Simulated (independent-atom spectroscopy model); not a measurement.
Line intensities are computed for a thin foil, without absorption or detector efficiency. Only a fixed set of main lines is modelled (Kα, Kβ; from Sc Lℓ, Lη, Lα, Lβ1-4,6,15, Lγ1-3; from Gd Mα and Mβ, which are rough), and Siegbahn partners within 80 eV are merged at their weighted mean. Lines under 0.5 % are left out. Conditions: 300 keV beam, spectrum up to 20 keV.

Q: Every element of the compound shows at least one peak. Which elements are present, and in what ratio?

| energy (keV) | relative intensity |
| --- | --- |
| 1.293 | 4.3 |
| 1.339 | 1.6 |
| 1.481 | 100.0 |
| 1.523 | 0.50 |
| 1.526 | 43.0 |
| 1.598 | 5.8 |
| 2.622 | 93.6 |
| 2.816 | 7.6 |
| 11.908 | 75.8 |
| 13.290 | 11.6 |
| 13.469 | 0.87 |

In this model the signal per atom, relative to the largest, is 1.00 for the peak at 1.481, 0.936 for the peak at 2.622.

A: BrCl. Assignments: 1.293 Br Lℓ, 1.339 Br Lη, 1.481 Br Lα1,2, 1.523 Br Lβ6, 1.526 Br Lβ1, 1.598 Br Lβ3,4, 2.622 Cl Kα1,2, 2.816 Cl Kβ1,3, 11.908 Br Kα1,2, 13.290 Br Kβ1,3, 13.469 Br Kβ2. Intensity over signal per atom gives Br 100.0/1.00 ≈ 100, Cl 93.6/0.936 ≈ 100, in the ratio 1 : 1.
